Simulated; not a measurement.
hypothetical Ga (diamond), conventional cell a = 5.7579 Å, b = 5.7579 Å, c = 5.7579 Å, α = 90.00°, β = 90.00°, γ = 90.00°. The calculation uses the primitive cell of 2 atoms, to which meshes and values per cell refer.

The volume is varied about the relaxed value V₀ at fixed cell shape. Symmetry pins the atoms to their sites.

These are PBEsol (plane waves to 420 eV, PAW, scalar-relativistic) values and carry that method's errors. k mesh 14×14×14 (Γ-centred), Fermi-Dirac smearing 0.05 eV. E stands for the smeared free energy. Compression counts positive. Ga was placed on the diamond prototype; in this space group it isn't among the measured cells at hand, so it is a hypothetical phase, unless it forms under other conditions. Ga was relaxed with its symmetry unable to fall. ΔE is measured from the relaxed starting cell.

The scan covers V/V₀ from 0.940 to 1.060 in 13 points.

Q: What is the fitted pressure derivative B₀′?

A: 5.2.

Q: What bulk modulus B₀ follows from a third-order Birch-Murnaghan fit?

A: 42.6 GPa.

(A scan under strain: stresses follow from slopes of the energy per volume, elastic moduli from its curvatures.)
